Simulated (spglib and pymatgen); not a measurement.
YPd3: a form to analyse

Consider the following.

```
CELL_PARAMETERS angstrom
      4.09992     0.00000     0.00000
      0.00000     4.09992     0.00000
      0.00000     0.00000     4.09992
ATOMIC_POSITIONS crystal
  Y  0.00000 0.00000 0.00000
  Pd 0.50000 0.50000 0.00000
  Pd 0.00000 0.50000 0.50000
  Pd 0.50000 0.00000 0.50000
```

**Question.** Determine the space group and list the independent atoms.

**Answer.** Cubic, point group m-3m, Pearson symbol cP4, Cu3Au type structure; the primitive cell holds 4 atoms. Sites, in one of the equivalent choices of origin:

Space group Pm-3m (No. 221); a = b = c = 4.100 Å, α = β = γ = 90.00°

```
atom  site  symmetry       x       y       z
----  ----  --------  ------  ------  ------
Y       1a      m-3m  0.0000  0.0000  0.0000
Pd      3c    4/mm.m  0.0000  0.5000  0.5000
```

The structure is the DFT-relaxed one (GGA, GGA+U or r2SCAN) of Materials Project entry mp-559. (spglib and pymatgen; tolerance 0.01 Å.)
